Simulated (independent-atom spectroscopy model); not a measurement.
# X-ray reflectivity of MoS₂ / SiC

Calculated: specular X-ray reflectivity by Parratt recursion with Névot-Croce roughness and Henke factors; no beam divergence or background; θ is the grazing angle of incidence, not 2θ. Photon energy 8047.8 eV; layers from the top.

```
layer  density (g/cm³)  thickness (nm)  roughness of its top (nm)
 MoS₂             4.39            2.01                       0.67
  SiC             3.21       substrate                       0.67
```

| θ (°) | log₁₀ R |
| --- | --- |
| 0.1 | -0.01 |
| 0.15 | -0.02 |
| 0.2 | -0.03 |
| 0.25 | -0.07 |
| 0.3 | -0.93 |
| 0.35 | -1.37 |
| 0.4 | -1.68 |
| 0.45 | -1.92 |
| 0.5 | -2.13 |
| 0.55 | -2.31 |
| 0.6 | -2.47 |
| 0.65 | -2.62 |
| 0.7 | -2.76 |
| 0.75 | -2.90 |
| 0.8 | -3.03 |
| 0.85 | -3.15 |
| 0.9 | -3.28 |
| 0.95 | -3.40 |
| 1 | -3.52 |
| 1.05 | -3.64 |
| 1.1 | -3.76 |
| 1.15 | -3.88 |
| 1.2 | -4.00 |
| 1.25 | -4.13 |
| 1.3 | -4.25 |
| 1.35 | -4.38 |
| 1.4 | -4.51 |
| 1.45 | -4.64 |
| 1.5 | -4.78 |
| 1.55 | -4.91 |
| 1.6 | -5.05 |
| 1.65 | -5.19 |
| 1.7 | -5.34 |
| 1.75 | -5.48 |
| 1.8 | -5.63 |
| 1.85 | -5.78 |
| 1.9 | -5.93 |
| 1.95 | -6.08 |
| 2 | -6.22 |
| 2.05 | -6.37 |
| 2.1 | -6.52 |
| 2.15 | -6.66 |
| 2.2 | -6.79 |
| 2.25 | -6.92 |
| 2.3 | -7.05 |
| 2.35 | -7.17 |
| 2.4 | -7.29 |
| 2.45 | -7.40 |
| 2.5 | -7.51 |
| 2.55 | -7.62 |

The reflectivity stays below one half from 0.3° on. Away from its ends the grid shows no minima deeper than 0.02 in log₁₀ R, and log₁₀ R is -7.6 at 2.55°.
